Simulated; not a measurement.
SrTe:
```
CELL_PARAMETERS angstrom
      0.00000     3.35291     3.35291
      3.35291     0.00000     3.35291
      3.35291     3.35291     0.00000
ATOMIC_POSITIONS crystal
  Sr 0.00000 0.00000 0.00000
  Te 0.50000 0.50000 0.50000
```

Relaxed with r²SCAN. Special points in fractions of this cell's reciprocal vectors: Γ (0.000, 0.000, 0.000); X (0.500, 0.000, 0.500); U (0.625, 0.250, 0.625); K (0.375, 0.375, 0.750); L (0.500, 0.500, 0.500); W (0.500, 0.250, 0.750).

Question: List the band energies nearest the valence-band maximum at these points for r²SCAN in a plane-wave PAW code.

Answer: In eV from the valence-band maximum; about four levels below and three above (degenerate sets whole), none deeper than 8.9 eV; points with the same levels are listed once.

| k | below | above |
|---|---|---|
| Γ | 0.00 0.00 0.00 | 3.52 3.77 3.77 3.77 |
| X | -1.96 -0.74 -0.74 | 2.17 4.53 5.37 |
| U | -1.76 -1.69 -0.93 | 3.28 5.52 6.06 |
| L | -2.75 -1.05 -1.05 | 4.37 5.74 5.92 5.92 |
| W | -1.54 -1.54 -1.46 | 4.42 4.42 5.06 |

Space group Fm-3m (rock salt). The cell was relaxed with r²SCAN under the symmetry of its start. Scalar-relativistic: spin–orbit coupling is off unless named, which matters more the heavier the elements.

Potentials: the later of the program's two PAW sets.
